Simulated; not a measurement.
**Ba₂BiB: competing structures**

Level of theory: DFT PBE, scalar-relativistic, plane waves, PAW. All cells share a 420 eV cutoff and Γ-centred k meshes spaced at most about 0.3 Å⁻¹ (about 0.25 or finer for metals, 2π included). No spin polarisation.

Energies over the elements count from the elements' standard structures at the same level, with no fitted energy shifts.

All energies are static (0 K, no zero-point motion). Only the structures computed here compete, so a lower one can exist. Spin–orbit coupling, which can matter for Bi, is left out.

Invented guesses were relaxed alike, and ends that match in structure were merged. ΔE counts from the first row. Coordination counts Ba or Bi atoms around B (for each partner element, those within 1.25 times its shortest distance or 1.15 times the sum of covalent radii, where it is the nearest in units of that sum or under 1.3). The ends were matched against large subsets of the Crystallography Open Database and the Materials Project, so a missing match doesn't prove that a structure is unreported.

```
#          reached from  type and space group  atoms  Å³/atom  coordination  ΔE (meV/atom)  gap on mesh (eV)  in databases
1   Ca2CuAg type (Amm2)         Amm2 (No. 38)      4     32.7           B 9              0              0.00      no match
2  TiCrAs2 type (P-3m1)       P-3m1 (No. 164)      4     33.4           B 8            121              0.00      no match
3           random cell      I4/mmm (No. 139)      4     43.4           B 4            708              0.00      no match
```

The lowest: Space group Amm2 (No. 38), orthorhombic, a = 4.165 Å, b = 5.158 Å, c = 12.193 Å. Around Ba on its first site lie 4 B at 3.40 Å, 2 Bi at 3.46 Å, 1 Bi at 3.79 Å and 8 Ba at 4.14–4.17 Å; Ba on its second site is surrounded by 1 B at 3.28 Å, 4 Bi at 3.55 Å, 2 B at 3.82 Å and 8 Ba at 4.14–4.17 Å; B is surrounded by 2 Bi at 2.60 Å, 5 Ba at 3.28–3.40 Å and 2 Ba at 3.82 Å; Bi has 2 B at 2.60 Å, 6 Ba at 3.46–3.55 Å and 1 Ba at 3.79 Å. Its energy over the elements is +0.02 eV/atom. The formation energy is too near zero to say whether this cell lies below the elements. An observed structure of this formula, if there is one, may be missing.

Space group Amm2 (No. 38). a = 4.165 Å, b = 5.158 Å, c = 12.193 Å, α = 90.00°, β = 90.00°, γ = 90.00°
```json
{"atom": "Ba", "site": "2a", "symmetry": "mm2", "x": "0.0000", "y": "0.5000", "z": "0.3638"}
{"atom": "Ba", "site": "2b", "symmetry": "mm2", "x": "0.5000", "y": "0.0000", "z": "0.1569"}
{"atom": "B", "site": "2b", "symmetry": "mm2", "x": "0.5000", "y": "0.0000", "z": "0.4260"}
{"atom": "Bi", "site": "2a", "symmetry": "mm2", "x": "0.0000", "y": "0.5000", "z": "0.0533"}
```

The second: Space group P-3m1 (No. 164), trigonal, a = 5.415 Å, c = 5.255 Å. Around Ba lie 3 B at 3.27 Å, 3 Bi at 3.54 Å, 3 Ba at 3.67 Å and 3 Ba at 4.56 Å; B is surrounded by 2 Bi at 2.63 Å and 6 Ba at 3.27 Å; Bi is surrounded by 2 B at 2.63 Å and 6 Ba at 3.54 Å. Counting Ba or Bi atoms around B, the first has B 9 and the second has B 8. Cells relaxed within their symmetry can be saddle points.

```
Ba B Bi
1.0
     5.41537    0.00000    0.00000
    -2.70768    4.68985    0.00000
     0.00000    0.00000    5.25528
Ba B Bi
2 1 1
Cartesian
  2.7077 1.5633 1.6622
  0.0000 3.1266 3.5931
  0.0000 0.0000 2.6276
  0.0000 0.0000 0.0000
```

Some structure types and database cells were kept out of the candidates from the start, so a known form may be missing.
